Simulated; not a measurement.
HgO (CsCl type, Pm-3m), the unnamed program at the PBE level (PAW), all energies at zero smearing, with the estimated change up to a 700 eV cutoff added, with one set of potentials and settings (totals compare only within such a set). Cell of 2 atoms (1 Hg, 1 O): -14378.037 eV.

```tsv
element	reference phase	E (eV/atom)
Hg	P6_3/mmc, 2 atoms in the cell	-13813.4607
O	C2/m, 4 atoms in the cell, spin-polarised	-565.0000
```

Formation energy per atom, worked out: (-14378.037 − 1×(-13813.4607) − 1×(-565.0000))/2 = 0.212 eV/atom (20 kJ per mol of atoms), at 0 K, without zero-point energy or fitted corrections.

The cell is a constructed one: a structure type filled with these elements; neither database checked (COD, Materials Project) lists it. COD files the formula under space group No. 44, 62, so this cell is another polymorph or a model. Its standing as an ambient phase is unchecked. The PBE relaxation kept the symmetry of its start; its stability against distortions is not shown here. The references are the lowest solids computed at this level, not always the standard phases (solids in place of the gases). Spin–orbit coupling is left out wherever it is not named.

Potentials: the later of the program's two PAW sets.
